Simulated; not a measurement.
A run. Input:

Input:
```yaml
crystal:
  lattice:
    - [0.0, 2.2956104075, 2.2956104075]
    - [2.2956104075, 0.0, 2.2956104075]
    - [2.2956104075, 2.2956104075, 0.0]
  atoms:
    - { symbol: Sc, position: [0.0, 0.0, 0.0] }
    - { symbol: C, position: [0.5, 0.5, 0.5] }
kpoints:
  mp_grid: { grid: [15, 15, 15] }
  band_path:
    path:
      - [[0.0, 0.0, 0.0], [0.5, 0.0, 0.5], [0.625, 0.25, 0.625]]  # Γ-X-U
      - [[0.375, 0.375, 0.75], [0.0, 0.0, 0.0], [0.5, 0.5, 0.5], [0.5, 0.25, 0.75], [0.5, 0.0, 0.5]]  # K-Γ-L-W-X
    npoints: 18
basis: { xc_grid: 2 }
hamiltonian:
  xc: lda
  pseudopotentials: { kind: paw }
scf:
  n_extra_bands: 8
  convergence: { dr2_threshold: 0.0000000001 }
  occupations: { method: gaussian, width: 0.05 }
checkpoint: { write: metal.run }
output:
  forces: true
  stress: true
  eigenvalues: true
  cutoff_correction: 700 eV
  dos:
    e_range: [-15.0, 12.0]
    de: 0.05
    nscf_kmesh: { grid: [23, 23, 23] }
    projected: { site_lists: { cell: [C, Sc] } }
```

Output (shortened):

```
Pseudopotential: Sc, paw, valence charge 11
Pseudopotential: C, paw, valence charge 4
Functional definition: SPW92
Crystal: 2 atoms, lattice volume = 24.195 Å³
Basis set: ecut = 420 eV, 459 PW (Γ), exchange–correlation on 48×48×48 points (8 copies of the dense FFT grid, shifted against one another)
Bands: 16, of which v1, the nominal top of the filled ones, is band 8 counted from 1 (7 counted from 0)
Symmetry: 48 space group operations
Space group: Fm-3m (ITA 225), of the structure as read, at distance tolerance 2.9e-5 Å
k-points: 120 of 3375
SCF iter   1: F=—  HF=-2332.442646 eV  |F-HF|=—  |Δ(HF+E_count)|=         —  Δρ=5.79e-3  dr2=6.65e-3  ethr=1.77e-3  ⟨swp⟩=4.6  Hψ=8438  notcnv=0  defer=4
preconditioner: auto → none
SCF iter   2: F=—  HF=-2332.441028 eV  |F-HF|=—  |Δ(HF+E_count)|=   1.62e-3  Δρ=3.73e-3  dr2=3.40e-3  ethr=4.43e-5  ⟨swp⟩=1.9  Hψ=3275  notcnv=0  defer=131
SCF iter   3: F=—  HF=-2332.440276 eV  |F-HF|=—  |Δ(HF+E_count)|=   7.52e-4  Δρ=4.81e-4  dr2=7.75e-5  ethr=2.27e-5  ⟨swp⟩=2.0  Hψ=1865  notcnv=0  defer=131
SCF iter   4: F=—  HF=-2332.440255 eV  |F-HF|=—  |Δ(HF+E_count)|=   2.07e-5  Δρ=6.68e-5  dr2=1.27e-6  ethr=5.17e-7  ⟨swp⟩=1.5  Hψ=1776  notcnv=0  defer=131
SCF iter   5: F=—  HF=-2332.440256 eV  |F-HF|=—  |Δ(HF+E_count)|=   7.69e-7  Δρ=7.07e-6  dr2=1.11e-8  ethr=8.45e-9  ⟨swp⟩=2.0  Hψ=1921  notcnv=0  defer=131
SCF iter   6: F=-2332.440256 eV  HF=-2332.440256 eV  |F-HF|=1.36e-11  |Δ(HF+E_count)|=   1.49e-9  Δρ=7.89e-7  dr2=4.29e-11  ethr=1.00e-12  ⟨swp⟩=5.6  Hψ=8103  notcnv=0
SCF 1 converged in 6 iterations: F = -2332.440256 eV  dr2 = 4.29e-11
NSCF: frozen V_eff on 110 k-points
NSCF: frozen V_eff on 364 k-points
SCF converged after 6 iterations
Free energy (F): -2332.440256 eV
Harris-Foulkes:  -2332.440256 eV  (|F-HF|=1.36e-11)
Internal energy: -2332.438461 eV  (E = F + TS)
E sigma→0 (E₀):  -2332.439358 eV
Entropy (-TS):   -0.001795 eV (-0.897 meV/atom)
Estimated correction to a cutoff of 700 eV: -0.004590 eV
Fermi energy:    10.864780 eV
--- Per-component energies (eV) ---
  E_band       = -107.272619
  E_kinetic    = 350.657191
  E_local      = -758.219699  (includes V_loc(G=0)·N_el)
  E_nonlocal   = 112.846784
  E_hartree    = 250.073975
  E_xc         = -152.276309
  E_vxc        = -189.757784  (∫ρ·V_xc dr)
  E_paw        = -1000.496397  (= ΣΔE_a)
  E_vpaw       = -122.947190  (= ΣTr[D̂ρ^β])
  E_aug_tail   = 0.000016  (compensation charges beyond the density's cutoff)
  E_ewald      = -1135.391778
  E_core_change = 0.367755  (= ΣΔE_core)
  E_smearing   = -0.001795  (= −TS)
  E_closure    = 0.000000  (closes the sum)
  Σ components = -2332.440256   (vs F -2332.440256, Δ=0.00e0)
  [band-id]    e_kinetic+e_local+e_nonlocal+2·e_hartree+e_vxc+e_vpaw+e_augmentation_tail = -107.272731   (vs E_band -107.272619, Δ=-1.12e-4)
--- Forces (eV/Å), atoms counted from 1 ---
  atom   1  Sc     0.00000000     0.00000000     0.00000000
  atom   2  C      0.00000000     0.00000000     0.00000000
  max |Σ_I F_I| component: 0.0 eV/Å
--- Stress (GPa, compression-positive) ---
        0.014721       0.000000       0.000000
        0.000000       0.014721       0.000000
        0.000000       0.000000       0.014721
  P = ⅓ Tr σ = 0.0147 GPa (0.147 kbar)
--- Band table (eV; the first three rows and the last of 120) ---
  k-point 0: bands = ["-35.8388", "-14.5626", "-14.5626", "-14.5626", "0.5888", "13.1275", "13.1275", "13.1275", "13.9748", "13.9748", "13.9748", "15.1887", "15.1887", "20.3223", "24.7192", "31.0578"]
  k-point 1: bands = ["-35.8354", "-14.5889", "-14.5648", "-14.5648", "0.6785", "12.5697", "12.7147", "12.7147", "14.1227", "14.1227", "14.3126", "15.6014", "15.6014", "20.5039", "24.8478", "30.8465"]
  k-point 2: bands = ["-35.8257", "-14.6626", "-14.5711", "-14.5711", "0.9399", "11.5935", "12.0073", "12.0073", "14.3896", "14.3896", "14.7220", "16.4757", "16.4757", "20.9581", "25.1001", "30.4565"]
  k-point 119: bands = ["-35.7326", "-14.9170", "-14.8963", "-14.7551", "2.8967", "9.4024", "9.4738", "9.9735", "15.3595", "15.8175", "17.0748", "18.1951", "18.2781", "24.7885", "24.8451", "25.3790"]
```

Cost: around 9 core-seconds (rough) on shared cores.

The workflow started from a Materials Project entry (that database holds measured and hypothetical structures alike); the Crystallography Open Database copy checked does not list it. Whether it is the stable phase at ambient conditions was not checked. Symmetry was held in the LDA relaxation; of distortions, only those at the zone centre were tested. The run is not spin-polarised.

Potentials: the later of the program's two PAW sets.

The program is a plane-wave DFT code.
